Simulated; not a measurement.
### Question
Mo2N (anti-anatase, I4_1/amd) is relaxed with PBE (plane waves, PAW). What lattice parameters of the conventional cell result?

### Answer
a = 4.254 Å, c = 8.025 Å.

### Question
Give the free coordinates with the occupied sites.

### Answer
In one choice of origin and axes:

```
atom  site  symmetry       x       y       z
----  ----  --------  ------  ------  ------
Mo      8e      2mm.  0.0000  0.0000  0.2391
N       4b      -4m2  0.0000  0.0000  0.5000
```

### Question
Is it a metal or does it have a gap at this level?

### Answer
No gap at this level.

The first step of the workflow began from a Materials Project structure, measured or hypothetical; the Crystallography Open Database files this formula in space group No. 141, but the cells were not matched. Whether it is the stable phase at ambient conditions was not checked. The cell was relaxed with PBE under the symmetry of its start. At this level the phase is dynamically unstable (imaginary phonons). The run is not spin-polarised. Scalar-relativistic: spin–orbit coupling is off unless named, which matters more the heavier the elements.

Potentials: the later of the program's two PAW sets.
